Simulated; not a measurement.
A starting guess for LaNbHO2:

```yaml
crystal:
  lattice:
    - [3.91930, 0.00000, 0.00000]
    - [0.00000, 3.91930, 0.00000]
    - [0.00000, 0.00000, 3.66000]
  atoms:
    - { symbol: La, position: [0.50000, 0.50000, 0.50000] }
    - { symbol: Nb, position: [0.00000, 0.00000, 0.00000] }
    - { symbol: O, position: [0.50000, 0.00000, 0.00000] }
    - { symbol: O, position: [0.00000, 0.50000, 0.00000] }
    - { symbol: H, position: [0.00000, 0.00000, 0.50000] }
```

Spin-polarised; directions of the starting spins, atom by atom: 0 ↑ 0 0 0.

Question: What pressure does the unnamed program at the PBE level (PAW) find here?

Answer: 28.5 GPa.

Question: Cell and atoms are relaxed under the start's symmetry. What changes?

Answer: The volume grows by 13.3 % and the energy changes by -134 meV/atom; space group P4/mmm. Structure at the end of this first relaxation, on a coarse k-mesh:
```yaml
crystal:
  lattice:
    - [4.13251, 0.00000, 0.00000]
    - [0.00000, 4.13251, 0.00000]
    - [0.00000, 0.00000, 3.73058]
  atoms:
    - { symbol: La, position: [0.50000, 0.50000, 0.50000] }
    - { symbol: Nb, position: [0.00000, 0.00000, 0.00000] }
    - { symbol: O, position: [0.50000, 0.00000, 0.00000] }
    - { symbol: O, position: [0.00000, 0.50000, 0.00000] }
    - { symbol: H, position: [0.00000, 0.00000, 0.50000] }
```

The start of the workflow was typed in or built on a structure type; neither database checked (COD, Materials Project) lists it. Whether it is the stable phase at ambient conditions was not checked. The PBE relaxation kept the symmetry of its start; its stability against distortions is not shown here. The workflow began spin-polarised and lost its moments. The cell computed holds one magnetic atom, so no antiferromagnetic order was within reach. Scalar-relativistic: spin–orbit coupling is off unless named, which matters more the heavier the elements.

Potentials: the earlier of the program's two PAW sets.
